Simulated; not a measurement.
Input:

Input:
```yaml
crystal:
  lattice:
    - [3.0062203495, 0.0, 0.0]
    - [-1.5031101747, 2.603463192, 0.0]
    - [0.0, 0.0, 13.5280919493]
  atoms:
    - { symbol: V, position: [0.3333333333, 0.6666666667, 0.0775757523] }
    - { symbol: V, position: [0.6666666667, 0.3333333333, 0.9224242477] }
    - { symbol: V, position: [0.6666666667, 0.3333333333, 0.5775757523] }
    - { symbol: V, position: [0.3333333333, 0.6666666667, 0.4224242477] }
    - { symbol: In, position: [0.3333333333, 0.6666666667, 0.75] }
    - { symbol: In, position: [0.6666666667, 0.3333333333, 0.25] }
    - { symbol: C, position: [0.0, 0.0, 0.0] }
    - { symbol: C, position: [0.0, 0.0, 0.5] }
kpoints:
  mp_grid: { grid: [16, 16, 3] }
hamiltonian:
  xc: r2scan
  pseudopotentials: { kind: paw }
scf:
  occupations: { method: gaussian, width: 0.05 }
relax:
  f_tol: 0.002
  max_steps: 60
  cell: { stress_tol: 0.015 }
output: { eigenvalues: true }
```

Output (shortened):

```
Pseudopotential: V, paw, valence charge 13
Pseudopotential: In, paw, valence charge 13
Pseudopotential: C, paw, valence charge 4
Functional definition: r2SCAN
Crystal: 8 atoms, lattice volume = 105.879 Å³
Basis set: ecut = 500 eV, 2749 PW (Γ), exchange–correlation on 96×96×400 points (64 copies of the dense FFT grid, shifted against one another)
Bands: 52, of which v1, the nominal top of the filled ones, is band 43 counted from 1 (42 counted from 0)
Symmetry: 24 space group operations
Space group: P63/mmc (ITA 194), of the structure as read, at distance tolerance 4.7e-5 Å
k-points: 60 of 768
SCF iter   1: F=—  HF=-23398.610199 eV  |F-HF|=—  |Δ(HF+E_count)|=         —  Δρ=1.87e-2  dr2=3.73e-1  dr2_τ=3.85e-1  ethr=1.77e-3  ⟨swp⟩=6.9  Hψ=11088  notcnv=0
preconditioner: auto → Kerker (q_TF=auto, 2.635 Å⁻¹)
SCF iter   2: F=—  HF=-23398.735464 eV  |F-HF|=—  |Δ(HF+E_count)|=   1.25e-1  Δρ=5.69e-3  dr2=2.15e-2  dr2_τ=5.67e-3  ethr=4.34e-4  ⟨swp⟩=2.7  Hψ=6267  notcnv=0  defer=165
SCF iter   3: F=—  HF=-23398.737215 eV  |F-HF|=—  |Δ(HF+E_count)|=   1.75e-3  Δρ=2.99e-3  dr2=5.86e-3  dr2_τ=4.77e-4  ethr=2.50e-5  ⟨swp⟩=2.0  Hψ=4135  notcnv=0  defer=165
SCF iter   4: F=—  HF=-23398.739890 eV  |F-HF|=—  |Δ(HF+E_count)|=   2.67e-3  Δρ=6.30e-4  dr2=5.09e-4  dr2_τ=4.23e-5  ethr=6.81e-6  ⟨swp⟩=2.0  Hψ=4950  notcnv=0  defer=165
SCF iter   5: F=—  HF=-23398.739916 eV  |F-HF|=—  |Δ(HF+E_count)|=   2.58e-5  Δρ=1.67e-4  dr2=5.90e-5  dr2_τ=3.89e-6  ethr=5.92e-7  ⟨swp⟩=2.0  Hψ=3956  notcnv=0  defer=165
SCF iter   6: F=—  HF=-23398.739912 eV  |F-HF|=—  |Δ(HF+E_count)|=   3.88e-6  Δρ=7.83e-5  dr2=6.95e-6  dr2_τ=2.88e-7  ethr=6.86e-8  ⟨swp⟩=2.0  Hψ=4006  notcnv=0  defer=165
SCF iter   7: F=—  HF=-23398.739912 eV  |F-HF|=—  |Δ(HF+E_count)|=   1.10e-8  Δρ=2.79e-5  dr2=1.09e-6  dr2_τ=4.11e-8  ethr=8.09e-9  ⟨swp⟩=2.1  Hψ=4212  notcnv=0  defer=165
SCF iter   8: F=—  HF=-23398.739912 eV  |F-HF|=—  |Δ(HF+E_count)|=   4.46e-8  Δρ=1.09e-5  dr2=1.91e-7  dr2_τ=3.91e-9  ethr=1.26e-9  ⟨swp⟩=2.0  Hψ=3644  notcnv=0  defer=165
SCF iter   9: F=-23398.739912 eV  HF=-23398.739912 eV  |F-HF|=2.66e-10  |Δ(HF+E_count)|=   3.30e-9  Δρ=1.76e-6  dr2=3.07e-9  dr2_τ=1.89e-10  ethr=1.16e-10  ⟨swp⟩=9.8  Hψ=11147  notcnv=0
SCF 1 converged in 9 iterations: F = -23398.739912 eV  dr2 = 3.07e-9
relax step   1: F+E_penalty+E_count = -23398.73991172 eV  Δ(F+E_penalty+E_count) = +0.000e0 eV  max|allowed force component| = 1.247e-3 eV/Å  Δτ_max = 0.0000 Å  P = -0.014 GPa  Ω = 105.879 Å³  (9 SCF iters, dr2 threshold 1.00e-7 eV, accepted)
Crystal: 8 atoms, lattice volume = 105.888 Å³
iter 1 solved again at ethr=5.45e-9 eV; its pass at ethr=3.10e-3 eV (dr2=4.69e-6 eV) is discarded
SCF iter   1: F=—  HF=-23398.739894 eV  |F-HF|=—  |Δ(HF+E_count)|=         —  Δρ=5.90e-5  dr2=4.88e-6  dr2_τ=2.21e-5  ethr=5.45e-9  ⟨swp⟩=3.0  Hψ=14347  notcnv=0
preconditioner: auto → Kerker (q_TF=auto, 2.635 Å⁻¹)
SCF iter   2: F=—  HF=-23398.739913 eV  |F-HF|=—  |Δ(HF+E_count)|=   1.93e-5  Δρ=2.49e-5  dr2=1.06e-6  dr2_τ=5.25e-8  ethr=5.45e-9  ⟨swp⟩=2.0  Hψ=5710  notcnv=0
SCF iter   3: F=—  HF=-23398.739913 eV  |F-HF|=—  |Δ(HF+E_count)|=   3.34e-8  Δρ=1.24e-5  dr2=3.84e-7  dr2_τ=6.64e-9  ethr=1.23e-9  ⟨swp⟩=1.1  Hψ=3123  notcnv=0
SCF iter   4: F=—  HF=-23398.739913 eV  |F-HF|=—  |Δ(HF+E_count)|=   6.73e-9  Δρ=4.58e-6  dr2=2.29e-8  dr2_τ=1.22e-9  ethr=4.46e-10  ⟨swp⟩=2.0  Hψ=3966  notcnv=0
SCF iter   5: F=—  HF=-23398.739913 eV  |F-HF|=—  |Δ(HF+E_count)|=  6.84e-10  Δρ=1.96e-6  dr2=5.49e-9  dr2_τ=3.68e-10  ethr=2.67e-11  ⟨swp⟩=2.0  Hψ=4153  notcnv=0
SCF iter   6: F=-23398.739913 eV  HF=-23398.739913 eV  |F-HF|=6.00e-10  |Δ(HF+E_count)|=  5.13e-10  Δρ=8.66e-7  dr2=1.33e-9  dr2_τ=2.46e-11  ethr=4.34e-12  ⟨swp⟩=4.0  Hψ=9006  notcnv=0
SCF 2 converged in 6 iterations: F = -23398.739913 eV  dr2 = 1.33e-9
relax step   2: F+E_penalty+E_count = -23398.73991321 eV  Δ(F+E_penalty+E_count) = -1.490e-6 eV  max|allowed force component| = 1.742e-3 eV/Å  Δτ_max = 0.0002 Å  P = -0.019 GPa  Ω = 105.888 Å³  energy of the carried Pulay correction = -2.794e-6 eV  (6 SCF …
Crystal: 8 atoms, lattice volume = 105.872 Å³
iter 1 solved again at ethr=6.27e-10 eV; its pass at ethr=3.10e-3 eV (dr2=5.40e-7 eV) is discarded
SCF iter   1: F=—  HF=-23398.739914 eV  |F-HF|=—  |Δ(HF+E_count)|=         —  Δρ=2.67e-5  dr2=4.38e-7  dr2_τ=8.76e-6  ethr=6.27e-10  ⟨swp⟩=2.9  Hψ=14070  notcnv=0
preconditioner: auto → Kerker (q_TF=auto, 2.635 Å⁻¹)
SCF iter   2: F=—  HF=-23398.739922 eV  |F-HF|=—  |Δ(HF+E_count)|=   7.30e-6  Δρ=9.66e-6  dr2=1.45e-7  dr2_τ=7.66e-9  ethr=5.10e-10  ⟨swp⟩=2.0  Hψ=5723  notcnv=0
SCF iter   3: F=—  HF=-23398.739922 eV  |F-HF|=—  |Δ(HF+E_count)|=   4.09e-9  Δρ=5.37e-6  dr2=4.03e-8  dr2_τ=1.06e-9  ethr=1.69e-10  ⟨swp⟩=2.0  Hψ=3720  notcnv=0
SCF iter   4: F=—  HF=-23398.739922 eV  |F-HF|=—  |Δ(HF+E_count)|=   1.24e-9  Δρ=2.94e-6  dr2=1.59e-8  dr2_τ=3.39e-10  ethr=4.69e-11  ⟨swp⟩=2.1  Hψ=3787  notcnv=0
SCF iter   5: F=-23398.739922 eV  HF=-23398.739922 eV  |F-HF|=2.69e-10  |Δ(HF+E_count)|=   1.22e-9  Δρ=7.91e-7  dr2=1.07e-9  dr2_τ=3.54e-11  ethr=4.63e-12  ⟨swp⟩=3.0  Hψ=11402  notcnv=0
SCF 3 converged in 5 iterations: F = -23398.739922 eV  dr2 = 1.07e-9
relax step   3: F+E_penalty+E_count = -23398.73992164 eV  Δ(F+E_penalty+E_count) = -8.424e-6 eV  max|allowed force component| = 8.234e-6 eV/Å  Δτ_max = 0.0001 Å  P =  0.000 GPa  Ω = 105.872 Å³  energy of the carried Pulay correction = +3.058e-6 eV  (5 SCF …
Crystal: 8 atoms, lattice volume = 105.872 Å³
iter 1 solved again at ethr=3.88e-8 eV; its pass at ethr=3.10e-3 eV (dr2=3.34e-5 eV) is discarded
SCF iter   1: F=—  HF=-23398.739933 eV  |F-HF|=—  |Δ(HF+E_count)|=         —  Δρ=9.82e-7  dr2=1.22e-9  dr2_τ=3.25e-10  ethr=3.88e-8  ⟨swp⟩=3.9  Hψ=19779  notcnv=0
preconditioner: auto → Kerker (q_TF=auto, 2.635 Å⁻¹)
SCF iter   2: F=—  HF=-23398.739918 eV  |F-HF|=—  |Δ(HF+E_count)|=   1.50e-5  Δρ=6.27e-7  dr2=6.33e-10  dr2_τ=2.56e-11  ethr=1.42e-12  ⟨swp⟩=3.4  Hψ=7968  notcnv=0
SCF iter   3: F=—  HF=-23398.739918 eV  |F-HF|=—  |Δ(HF+E_count)|=  4.37e-11  Δρ=3.17e-7  dr2=1.49e-10  dr2_τ=8.82e-12  ethr=1.00e-12  ⟨swp⟩=2.0  Hψ=4461  notcnv=0
SCF iter   4: F=—  HF=-23398.739918 eV  |F-HF|=—  |Δ(HF+E_count)|=  3.64e-12  Δρ=1.89e-7  dr2=3.82e-11  dr2_τ=2.23e-12  ethr=1.00e-12  ⟨swp⟩=1.0  Hψ=3120  notcnv=0
SCF iter   5: F=—  HF=-23398.739918 eV  |F-HF|=—  |Δ(HF+E_count)|=    0.00e0  Δρ=1.21e-7  dr2=1.43e-11  dr2_τ=1.01e-12  ethr=1.00e-12  ⟨swp⟩=1.0  Hψ=3120  notcnv=0
SCF iter   6: F=-23398.739918 eV  HF=-23398.739918 eV  |F-HF|=1.46e-11  |Δ(HF+E_count)|=  1.46e-11  Δρ=4.40e-8  dr2=1.98e-12  dr2_τ=1.02e-13  ethr=1.00e-12  ⟨swp⟩=5.5  Hψ=11523  notcnv=0
SCF 4 converged in 6 iterations: F = -23398.739918 eV  dr2 = 1.98e-12
relax step   4: F+E_penalty+E_count = -23398.73991777 eV  Δ(F+E_penalty+E_count) = +3.862e-6 eV  max|allowed force component| = 1.757e-7 eV/Å  Δτ_max = 0.0000 Å  P =  0.000 GPa  Ω = 105.872 Å³  stress off target by 1.77e-5 GPa  SCF on the basis re-selected at …
basis re-selected at this cell: Δ(F+E_penalty+E_count) = +3.862e-6 eV, ΔP = +0.000 GPa vs the last step
the relaxation is at rest under the 24 symmetry operations that the run kept from its start: a minimum is not shown …
SCF converged after 6 iterations
Stability not checked: this state was not tested for a lower state beside it, because too few of the mixer's solves of this state at the end of the SCF gave a …
Free energy (F): -23398.739918 eV
Harris-Foulkes:  -23398.739918 eV  (|F-HF|=1.46e-11)
Internal energy: -23398.732054 eV  (E = F + TS)
E sigma→0 (E₀):  -23398.735986 eV
Entropy (-TS):   -0.007864 eV (-0.983 meV/atom)
Fermi energy:    15.562716 eV
--- Per-component energies (eV) ---
  E_band       = -617.327687
  E_kinetic    = 2016.610568
  E_local      = -6162.611482  (includes V_loc(G=0)·N_el)
  E_nonlocal   = 600.036414
  E_hartree    = 2699.844441
  E_xc         = -1008.967082
  E_vxc        = -1089.949387  (∫ρ·V_xc dr)
  E_paw        = -13052.166285  (= ΣΔE_a)
  E_vpaw       = -1452.567574  (= ΣTr[D̂ρ^β])
  E_aug_tail   = 0.000763  (compensation charges beyond the density's cutoff)
  E_vtau       = 71.464248  (kinetic-family band-sum trace: ∫τ·v_τ [+ j·A + Jᵃ·Aᵃ] dr)
  E_ewald      = -8492.297812
  E_core_change = 0.818421  (= ΣΔE_core)
  E_smearing   = -0.007864  (= −TS)
  E_closure    = 0.000000  (closes the sum)
  Σ components = -23398.739918   (vs F -23398.739918, Δ=0.00e0)
  [band-id]    e_kinetic+e_local+e_nonlocal+2·e_hartree+e_vxc+e_vpaw+e_augmentation_tail+e_vtau = -617.327568   (vs E_band -617.327687, Δ=1.19e-4)
--- Forces (eV/Å), atoms counted from 1 ---
  atom   1  V      0.00000000     0.00000000     0.00000018
  atom   2  V      0.00000000     0.00000000    -0.00000018
  atom   3  V      0.00000000     0.00000000     0.00000018
  atom   4  V      0.00000000     0.00000000    -0.00000018
  atom   5  In     0.00000000     0.00000000     0.00000000
  atom   6  In     0.00000000     0.00000000     0.00000000
  atom   7  C      0.00000000     0.00000000     0.00000000
  atom   8  C      0.00000000     0.00000000     0.00000000
  max |Σ_I F_I| component: 9.25e-17 eV/Å
--- Stress (GPa, compression-positive) ---
       -0.000013       0.000000       0.000000
        0.000000      -0.000013       0.000000
        0.000000       0.000000      -0.000018
  P = ⅓ Tr σ =  0.0000 GPa ( 0.000 kbar)
--- Band table (eV; the first three rows and the last of 60) ---
  k-point 0: bands = ["-51.6528", "-51.6527", "-51.5714", "-51.5713", "-24.5580", "-24.5566", "-24.2299", "-24.2299", "-24.2299", "-24.2299", "-24.1682", "-24.1667", "-24.1642", "-24.1642", "-24.1642", "-24.1642", "-0.0527", "-0.0475", "0.0280", "0.0280", …
  k-point 1: bands = ["-51.6527", "-51.6527", "-51.5714", "-51.5713", "-24.5576", "-24.5569", "-24.2299", "-24.2299", "-24.2299", "-24.2299", "-24.1679", "-24.1671", "-24.1642", "-24.1642", "-24.1642", "-24.1642", "-0.0514", "-0.0488", "0.0280", "0.0280", …
  k-point 2: bands = ["-51.6508", "-51.6508", "-51.5708", "-51.5708", "-24.5553", "-24.5539", "-24.2466", "-24.2464", "-24.2343", "-24.2343", "-24.1723", "-24.1722", "-24.1646", "-24.1646", "-24.1635", "-24.1623", "-0.0355", "-0.0310", "0.0225", "0.0230", …
  k-point 59: bands = ["-51.5783", "-51.5783", "-51.5719", "-51.5719", "-24.5001", "-24.5001", "-24.4767", "-24.4765", "-24.4637", "-24.4636", "-24.3012", "-24.3012", "-24.2125", "-24.2124", "-24.2000", "-24.1999", "0.1533", "0.1534", "0.1555", "0.1556", …
--- Relaxed structure (3 steps of the walk, 3 accepted, 1 SCFs on fresh bases) ---
  F+E_penalty+E_count = -23398.73991777 eV   max|allowed force component| = 1.757e-7 eV/Å   (the final SCF, on the basis selected at the relaxed cell)
  cell:  # Å, volume = 105.8719 Å³
    - [3.005757485400933, -2.8863041377497917e-11, 0.0]
    - [-1.5028787426754702, 2.6030623399868738, 0.0]
    - [0.0, 0.0, 13.531389656917147]
  atoms:
    - { symbol: V, position: [0.3333333333333333, 0.6666666666666665, 0.07757459234070707] }
    - { symbol: V, position: [0.6666666666666667, 0.3333333333333333, 0.922425407659293] }
    - { symbol: V, position: [0.6666666666666667, 0.3333333333333333, 0.5775745923407072] }
    - { symbol: V, position: [0.3333333333333333, 0.6666666666666665, 0.4224254076592929] }
    - { symbol: In, position: [0.3333333333333333, 0.6666666666666665, 0.7500000000000001] }
    - { symbol: In, position: [0.6666666666666667, 0.3333333333333333, 0.25] }
    - { symbol: C, position: [0.0, 0.0, 0.0] }
    - { symbol: C, position: [0.0, 0.0, 0.5] }
```

Cost: very roughly 100 core-seconds on shared cores.

Space group P6_3/mmc. The first step of the workflow began from a Materials Project structure, measured or hypothetical; the Crystallography Open Database copy checked does not list it. Its standing as an ambient phase is unchecked. Symmetry was held in the r²SCAN relaxation; its stability against distortions is not shown here. The run is not spin-polarised. Spin–orbit coupling is left out wherever it is not named.

Potentials: the later of the program's two PAW sets.

The program is a plane-wave DFT code.
